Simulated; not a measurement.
Input:

Input:
```yaml
crystal:
  lattice:
    - [3.8912890701, 0.0, 0.0]
    - [-1.945644535, 3.3699551882, 0.0]
    - [0.0, 0.0, 4.5846877221]
  atoms:
    - { symbol: Al, position: [0.0, 0.0, 0.0] }
    - { symbol: Co, position: [0.6666666667, 0.3333333333, 0.1617359538] }
    - { symbol: Co, position: [0.3333333333, 0.6666666667, 0.8382640462] }
    - { symbol: Si, position: [0.3333333333, 0.6666666667, 0.348167467] }
    - { symbol: Si, position: [0.6666666667, 0.3333333333, 0.651832533] }
kpoints:
  mp_grid: { grid: [12, 12, 9] }
hamiltonian:
  xc: r2scan
  pseudopotentials: { paw: { folder: ./paw }, kind: paw }
scf:
  occupations: { method: gaussian, width: 0.05 }
relax:
  f_tol: 0.01
  max_steps: 60
  cell: { stress_tol: 0.015 }
output: { eigenvalues: true }
```

Output (shortened):

```
Pseudopotential: Al, paw, valence charge 3
Pseudopotential: Co, paw, valence charge 17
Pseudopotential: Si, paw, valence charge 4
Functional definition: r2SCAN
Crystal: 5 atoms, lattice volume = 60.121 Å³
Basis set: ecut = 500 eV, 1511 PW (Γ), exchange–correlation on 120×120×144 points (64 copies of the dense FFT grid, shifted against one another)
Bands: 28, of which v1, the nominal top of the filled ones, is band 23 counted from 1 (22 counted from 0)
Symmetry: 12 space group operations
Space group: P-3m1 (ITA 164), of the structure as read, at distance tolerance 3.9e-5 Å
k-points: 143 of 1296
SCF iter   1: F=—  HF=-12085.931552 eV  |F-HF|=—  |Δ(HF+E_count)|=         —  Δρ=1.65e-1  dr2=1.83e1  dr2_τ=3.07e-1  ethr=3.10e-3  ⟨swp⟩=6.7  Hψ=19090  notcnv=0
preconditioner: auto → Resta (q_TF=auto, 2.600 Å⁻¹)
SCF iter   2: F=—  HF=-12086.022512 eV  |F-HF|=—  |Δ(HF+E_count)|=   9.10e-2  Δρ=1.86e-1  dr2=1.23e1  dr2_τ=1.57e-1  ethr=3.10e-3  ⟨swp⟩=3.7  Hψ=10376  notcnv=0  defer=177
preconditioner: auto → Kerker (q_TF=auto, 2.600 Å⁻¹)
SCF iter   3: F=—  HF=-12084.324800 eV  |F-HF|=—  |Δ(HF+E_count)|=    1.70e0  Δρ=5.04e-2  dr2=2.59e0  dr2_τ=7.28e-3  ethr=3.10e-3  ⟨swp⟩=3.2  Hψ=9612  notcnv=0  defer=171
SCF iter   4: F=—  HF=-12083.915525 eV  |F-HF|=—  |Δ(HF+E_count)|=   4.09e-1  Δρ=2.15e-2  dr2=2.00e-1  dr2_τ=2.08e-3  ethr=3.10e-3  ⟨swp⟩=2.1  Hψ=5793  notcnv=0  defer=178
SCF iter   5: F=—  HF=-12083.927697 eV  |F-HF|=—  |Δ(HF+E_count)|=   1.22e-2  Δρ=9.09e-3  dr2=6.17e-2  dr2_τ=3.63e-4  ethr=4.45e-4  ⟨swp⟩=2.9  Hψ=5902  notcnv=0  defer=178
SCF iter   6: F=—  HF=-12083.919704 eV  |F-HF|=—  |Δ(HF+E_count)|=   7.99e-3  Δρ=6.53e-3  dr2=2.18e-2  dr2_τ=1.24e-4  ethr=1.37e-4  ⟨swp⟩=2.2  Hψ=4985  notcnv=0  defer=178
SCF iter   7: F=—  HF=-12083.919051 eV  |F-HF|=—  |Δ(HF+E_count)|=   6.53e-4  Δρ=7.80e-4  dr2=6.61e-4  dr2_τ=4.44e-6  ethr=4.85e-5  ⟨swp⟩=2.3  Hψ=5081  notcnv=0  defer=178
SCF iter   8: F=—  HF=-12083.919008 eV  |F-HF|=—  |Δ(HF+E_count)|=   4.26e-5  Δρ=2.15e-4  dr2=2.15e-5  dr2_τ=2.90e-7  ethr=1.47e-6  ⟨swp⟩=2.1  Hψ=5620  notcnv=0  defer=178
SCF iter  11: F=-12083.919004 eV  HF=-12083.919004 eV  |F-HF|=5.75e-9  |Δ(HF+E_count)|=   2.46e-8  Δρ=3.54e-6  dr2=9.94e-9  dr2_τ=1.89e-10  ethr=2.22e-10  ⟨swp⟩=10.8  Hψ=19741  notcnv=0
SCF 1 converged in 11 iterations: F = -12083.919004 eV  dr2 = 9.94e-9
relax step   1: F+E_penalty+E_count = -12083.91900380 eV  Δ(F+E_penalty+E_count) = +0.000e0 eV  max|allowed force component| = 1.182e-2 eV/Å  Δτ_max = 0.0000 Å  P = +0.020 GPa  Ω = 60.121 Å³  (11 SCF iters, dr2 threshold 1.00e-7 eV, accepted)
Crystal: 5 atoms, lattice volume = 60.127 Å³
iter 1 solved again at ethr=1.11e-8 eV; its pass at ethr=3.10e-3 eV (dr2=4.98e-6 eV) is discarded
SCF iter   1: F=—  HF=-12083.919015 eV  |F-HF|=—  |Δ(HF+E_count)|=         —  Δρ=6.24e-5  dr2=4.99e-6  dr2_τ=1.15e-5  ethr=1.11e-8  ⟨swp⟩=2.0  Hψ=19900  notcnv=0
preconditioner: auto → Kerker (q_TF=auto, 2.600 Å⁻¹)
SCF iter   2: F=—  HF=-12083.919022 eV  |F-HF|=—  |Δ(HF+E_count)|=   6.77e-6  Δρ=3.95e-5  dr2=1.47e-6  dr2_τ=1.26e-8  ethr=1.11e-8  ⟨swp⟩=2.0  Hψ=6056  notcnv=0
SCF iter   3: F=—  HF=-12083.919022 eV  |F-HF|=—  |Δ(HF+E_count)|=   2.93e-8  Δρ=7.14e-5  dr2=2.51e-6  dr2_τ=1.68e-8  ethr=3.27e-9  ⟨swp⟩=2.0  Hψ=5765  notcnv=0
SCF iter   4: F=—  HF=-12083.919022 eV  |F-HF|=—  |Δ(HF+E_count)|=   2.91e-7  Δρ=1.39e-5  dr2=1.15e-7  dr2_τ=2.18e-9  ethr=3.27e-9  ⟨swp⟩=2.0  Hψ=5329  notcnv=0
SCF iter   5: F=-12083.919022 eV  HF=-12083.919022 eV  |F-HF|=5.87e-9  |Δ(HF+E_count)|=   1.98e-8  Δρ=5.01e-6  dr2=1.22e-8  dr2_τ=1.55e-10  ethr=1.15e-10  ⟨swp⟩=4.7  Hψ=14159  notcnv=0
SCF 2 converged in 5 iterations: F = -12083.919022 eV  dr2 = 1.22e-8
relax step   2: F+E_penalty+E_count = -12083.91902152 eV  Δ(F+E_penalty+E_count) = -1.771e-5 eV  max|allowed force component| = 3.613e-3 eV/Å  Δτ_max = 0.0003 Å  P = +0.012 GPa  Ω = 60.127 Å³  energy of the carried Pulay correction = -2.079e-6 eV  (5 SCF …
Crystal: 5 atoms, lattice volume = 60.134 Å³
iter 1 solved again at ethr=3.33e-9 eV; its pass at ethr=3.10e-3 eV (dr2=1.50e-6 eV) is discarded
SCF iter   1: F=—  HF=-12083.919024 eV  |F-HF|=—  |Δ(HF+E_count)|=         —  Δρ=4.43e-5  dr2=1.68e-6  dr2_τ=2.52e-6  ethr=3.33e-9  ⟨swp⟩=2.2  Hψ=19920  notcnv=0
preconditioner: auto → Kerker (q_TF=auto, 2.600 Å⁻¹)
SCF iter   2: F=—  HF=-12083.919025 eV  |F-HF|=—  |Δ(HF+E_count)|=   1.67e-6  Δρ=2.57e-5  dr2=6.39e-7  dr2_τ=3.60e-9  ethr=3.33e-9  ⟨swp⟩=2.1  Hψ=6156  notcnv=0
SCF iter   3: F=—  HF=-12083.919025 eV  |F-HF|=—  |Δ(HF+E_count)|=   3.77e-9  Δρ=5.12e-5  dr2=1.06e-6  dr2_τ=7.30e-9  ethr=1.42e-9  ⟨swp⟩=2.0  Hψ=5744  notcnv=0
SCF iter   4: F=—  HF=-12083.919025 eV  |F-HF|=—  |Δ(HF+E_count)|=   1.27e-7  Δρ=5.01e-6  dr2=3.00e-8  dr2_τ=4.26e-10  ethr=1.42e-9  ⟨swp⟩=2.0  Hψ=5315  notcnv=0
SCF iter   5: F=-12083.919025 eV  HF=-12083.919025 eV  |F-HF|=1.20e-10  |Δ(HF+E_count)|=   3.71e-9  Δρ=2.16e-6  dr2=2.59e-9  dr2_τ=5.71e-11  ethr=2.56e-11  ⟨swp⟩=4.5  Hψ=14268  notcnv=0
SCF 3 converged in 5 iterations: F = -12083.919025 eV  dr2 = 2.59e-9
relax step   3: F+E_penalty+E_count = -12083.91902521 eV  Δ(F+E_penalty+E_count) = -3.698e-6 eV  max|allowed force component| = 1.027e-3 eV/Å  Δτ_max = 0.0001 Å  P = -0.003 GPa  Ω = 60.134 Å³  energy of the carried Pulay correction = -4.588e-6 eV  (5 SCF …
Crystal: 5 atoms, lattice volume = 60.134 Å³
iter 1 solved again at ethr=2.30e-6 eV; its pass at ethr=3.10e-3 eV (dr2=1.04e-3 eV) is discarded
SCF iter   1: F=—  HF=-12083.919035 eV  |F-HF|=—  |Δ(HF+E_count)|=         —  Δρ=2.81e-6  dr2=1.93e-9  dr2_τ=8.49e-10  ethr=2.30e-6  ⟨swp⟩=2.9  Hψ=27812  notcnv=0
preconditioner: auto → Kerker (q_TF=auto, 2.600 Å⁻¹)
SCF iter   2: F=—  HF=-12083.919034 eV  |F-HF|=—  |Δ(HF+E_count)|=   1.24e-6  Δρ=4.73e-6  dr2=9.75e-9  dr2_τ=1.39e-10  ethr=4.29e-12  ⟨swp⟩=4.0  Hψ=12437  notcnv=0
SCF iter   3: F=—  HF=-12083.919034 eV  |F-HF|=—  |Δ(HF+E_count)|=  6.22e-10  Δρ=2.40e-6  dr2=3.54e-9  dr2_τ=5.63e-11  ethr=4.29e-12  ⟨swp⟩=2.0  Hψ=6920  notcnv=0
SCF iter   4: F=—  HF=-12083.919034 eV  |F-HF|=—  |Δ(HF+E_count)|=  2.95e-10  Δρ=1.05e-6  dr2=1.05e-9  dr2_τ=1.23e-11  ethr=4.29e-12  ⟨swp⟩=2.6  Hψ=5572  notcnv=0
SCF iter   5: F=—  HF=-12083.919034 eV  |F-HF|=—  |Δ(HF+E_count)|=  1.47e-10  Δρ=4.17e-7  dr2=2.22e-10  dr2_τ=8.47e-13  ethr=2.33e-12  ⟨swp⟩=2.4  Hψ=5394  notcnv=0
SCF iter   6: F=—  HF=-12083.919034 eV  |F-HF|=—  |Δ(HF+E_count)|=  1.82e-12  Δρ=2.50e-7  dr2=3.37e-11  dr2_τ=3.16e-13  ethr=1.00e-12  ⟨swp⟩=1.4  Hψ=4153  notcnv=0
SCF iter   7: F=—  HF=-12083.919034 eV  |F-HF|=—  |Δ(HF+E_count)|=  3.64e-12  Δρ=9.47e-8  dr2=4.97e-12  dr2_τ=3.29e-14  ethr=1.00e-12  ⟨swp⟩=1.0  Hψ=4004  notcnv=0
SCF iter   8: F=-12083.919034 eV  HF=-12083.919034 eV  |F-HF|=5.46e-12  |Δ(HF+E_count)|=    0.00e0  Δρ=3.19e-8  dr2=8.82e-13  dr2_τ=1.41e-14  ethr=1.00e-12  ⟨swp⟩=5.2  Hψ=16202  notcnv=0
SCF 4 converged in 8 iterations: F = -12083.919034 eV  dr2 = 8.82e-13
relax step   4: F+E_penalty+E_count = -12083.91903388 eV  Δ(F+E_penalty+E_count) = -8.662e-6 eV  max|allowed force component| = 1.067e-3 eV/Å  Δτ_max = 0.0000 Å  P = -0.003 GPa  Ω = 60.134 Å³  stress off target by 4.95e-3 GPa  SCF on the basis re-selected at …
basis re-selected at this cell: Δ(F+E_penalty+E_count) = -8.662e-6 eV, ΔP = +0.000 GPa vs the last step
the relaxation is at rest under the 12 symmetry operations that the run kept from its start: a minimum is not shown …
SCF converged after 8 iterations
Free energy (F): -12083.919034 eV
Harris-Foulkes:  -12083.919034 eV  (|F-HF|=5.46e-12)
Internal energy: -12083.917279 eV  (E = F + TS)
E sigma→0 (E₀):  -12083.918156 eV
Entropy (-TS):   -0.001755 eV (-0.351 meV/atom)
Fermi energy:    13.866103 eV
--- Per-component energies (eV) ---
  E_band       = -603.074903
  E_kinetic    = 709.660758
  E_local      = -7743.584392  (includes V_loc(G=0)·N_el)
  E_nonlocal   = 934.445234
  E_hartree    = 3533.538037
  E_xc         = -320.359931
  E_vxc        = -401.912394  (∫ρ·V_xc dr)
  E_paw        = -4691.882698  (= ΣΔE_a)
  E_vpaw       = -1194.493414  (= ΣTr[D̂ρ^β])
  E_aug_tail   = -0.000122  (compensation charges beyond the density's cutoff)
  E_vtau       = 25.733297  (kinetic-family band-sum trace: ∫τ·v_τ [+ j·A + Jᵃ·Aᵃ] dr)
  E_ewald      = -4504.930780
  E_core_change = -0.803385  (= ΣΔE_core)
  E_smearing   = -0.001755  (= −TS)
  E_closure    = 0.000000  (closes the sum)
  Σ components = -12083.919034   (vs F -12083.919034, Δ=0.00e0)
  [band-id]    e_kinetic+e_local+e_nonlocal+2·e_hartree+e_vxc+e_vpaw+e_augmentation_tail+e_vtau = -603.074958   (vs E_band -603.074903, Δ=-5.49e-5)
--- Forces (eV/Å), atoms counted from 1 ---
  atom   1  Al     0.00000000     0.00000000     0.00000000
  atom   2  Co     0.00000000     0.00000000    -0.00106699
  atom   3  Co     0.00000000     0.00000000     0.00106699
  atom   4  Si     0.00000000     0.00000000     0.00060431
  atom   5  Si     0.00000000     0.00000000    -0.00060431
  max |Σ_I F_I| component: 2.78e-17 eV/Å
--- Stress (GPa, compression-positive) ---
       -0.001303       0.000000       0.000000
        0.000000      -0.001303       0.000000
        0.000000       0.000000      -0.004947
  P = ⅓ Tr σ = -0.0025 GPa (-0.025 kbar)
--- Band table (eV; the first three rows and the last of 143) ---
  k-point 0: bands = ["-84.2959", "-84.2851", "-46.3155", "-46.2845", "-46.1786", "-46.1786", "-46.1415", "-46.1415", "0.3825", "6.2377", "7.3401", "9.7849", "9.7849", "10.4294", "10.4294", "11.2043", "11.2043", "12.1594", "12.6259", "12.6259", "12.7295", …
  k-point 1: bands = ["-84.2959", "-84.2852", "-46.3154", "-46.2847", "-46.1786", "-46.1786", "-46.1416", "-46.1416", "0.4748", "5.6163", "7.8105", "9.7064", "9.7064", "10.4472", "10.4472", "11.2874", "11.2874", "12.0285", "12.6568", "12.6568", "13.1960", …
  k-point 2: bands = ["-84.2959", "-84.2852", "-46.3151", "-46.2851", "-46.1785", "-46.1785", "-46.1416", "-46.1416", "0.7489", "4.6145", "8.4076", "9.5532", "9.5532", "10.4472", "10.4472", "11.5202", "11.5202", "11.9085", "12.7003", "12.7003", "14.2419", …
  k-point 142: bands = ["-84.2905", "-84.2905", "-46.3039", "-46.3039", "-46.1856", "-46.1572", "-46.1572", "-46.1364", "4.9161", "4.9161", "7.0679", "7.0679", "7.1523", "7.8012", "10.8894", "10.8894", "11.5536", "12.1306", "12.3916", "12.5225", "12.5225", …
--- Relaxed structure (3 steps of the walk, 3 accepted, 1 SCFs on fresh bases) ---
  F+E_penalty+E_count = -12083.91903388 eV   max|allowed force component| = 1.067e-3 eV/Å   (the final SCF, on the basis selected at the relaxed cell)
  cell:  # Å, volume = 60.1338 Å³
    - [3.892448270648389, -2.8876099819383652e-11, 1.844946979717443e-44]
    - [-1.9462241352991871, 3.3709590853127493, 0.0]
    - [0.0, 0.0, 4.582920102481133]
  atoms:
    - { symbol: Al, position: [0.0, 0.0, 0.0] }
    - { symbol: Co, position: [0.6666666666666667, 0.3333333333333333, 0.1618100199917179] }
    - { symbol: Co, position: [0.33333333333333337, 0.6666666666666667, 0.8381899800082822] }
    - { symbol: Si, position: [0.33333333333333337, 0.6666666666666667, 0.3481592214663805] }
    - { symbol: Si, position: [0.6666666666666667, 0.3333333333333333, 0.6518407785336197] }
```

Cost: roughly 2.4 core-minutes on shared cores.

The workflow started from a Materials Project entry (that database holds measured and hypothetical structures alike); the Crystallography Open Database copy checked does not list it. Whether it is the stable phase at ambient conditions was not checked. The r²SCAN relaxation kept the symmetry of its start; its stability against distortions is not shown here. No spin polarisation was allowed.

Potentials: the earlier of the program's two PAW sets. The files were generated under PBE; for other functionals the program regenerates the frozen cores, and for LDA and PBEsol the local potential too.

The program is a plane-wave DFT code.
